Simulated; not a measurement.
Data:

ZrSi:
```cif
data_Si2Zr2
_chemical_formula_sum 'Zr2 Si2'
_space_group_name_H-M_alt 'P 1'
_space_group_IT_number 1
_cell_length_a 5.32535
_cell_length_b 5.32535
_cell_length_c 3.76985
_cell_angle_alpha 90.000
_cell_angle_beta 90.000
_cell_angle_gamma 138.507
loop_
_space_group_symop_operation_xyz
  'x, y, z'
loop_
_atom_site_label
_atom_site_type_symbol
_atom_site_fract_x
_atom_site_fract_y
_atom_site_fract_z
_atom_site_occupancy
Zr1 Zr 0.35487 0.64513 0.75000 1
Zr2 Zr 0.64513 0.35487 0.25000 1
Si1 Si 0.07860 0.92140 0.75000 1
Si2 Si 0.92140 0.07860 0.25000 1
```

This is the PBE-relaxed structure.

Problem. All from PBE in a plane-wave PAW code, unless another level is named. Give the electronic character.

Solution. metallic (no gap).

Problem. Predict the formation energy from the elements (no fitted shifts).

Solution. -0.95 eV/atom.

Problem. Next, the density of states at the Fermi level?

Solution. 0.26 states/eV per atom (mean over ±0.08 eV).

Space group Cmcm. The workflow started from an entry of the Crystallography Open Database (COD), which files this formula under 2 space groups. Whether it is the stable phase at ambient conditions was not checked. The PBE relaxation kept the symmetry of its start; its stability against distortions is not shown here. No spin polarisation was allowed. The references are the lowest solids computed at this level, not always the standard phases. Scalar-relativistic: spin–orbit coupling is off unless named, which matters more the heavier the elements.

Potentials: the later of the program's two PAW sets.
